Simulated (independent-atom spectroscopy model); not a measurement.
Calculated thin-foil intensities (RBEB ionisation, xraylib yields and rates) for an ideal detector. Only a fixed set of main lines is modelled (Kα, Kβ; from Sc Lℓ, Lη, Lα, Lβ1-4,6,15, Lγ1-3; from Gd Mα and Mβ, which are rough), and Siegbahn partners within 80 eV are merged at their weighted mean. Lines under 0.5 % are left out. Conditions: 120 keV beam, spectrum up to 10 keV.

Question: Every element of the compound shows at least one peak. Which elements are present, and in what ratio?

```
energy (keV)  relative intensity
       1.254               100.0
       1.487                 7.6
       1.922                 9.5
       1.996                 4.0
       2.068                0.60
```

In this model the signal per atom, relative to the largest, is 0.752 for the peak at 1.254, 0.795 for the peak at 1.487, 1.00 for the peak at 1.922.

Answer: YMg₁₄Al. Assignments: 1.254 Mg Kα1,2, 1.487 Al Kα1,2, 1.922 Y Lα1,2, 1.996 Y Lβ1, 2.068 Y Lβ3,4. Intensity over signal per atom gives Mg 100.0/0.752 ≈ 130, Al 7.6/0.795 ≈ 9.5, Y 9.5/1.00 ≈ 9.5, in the ratio 14 : 1 : 1.
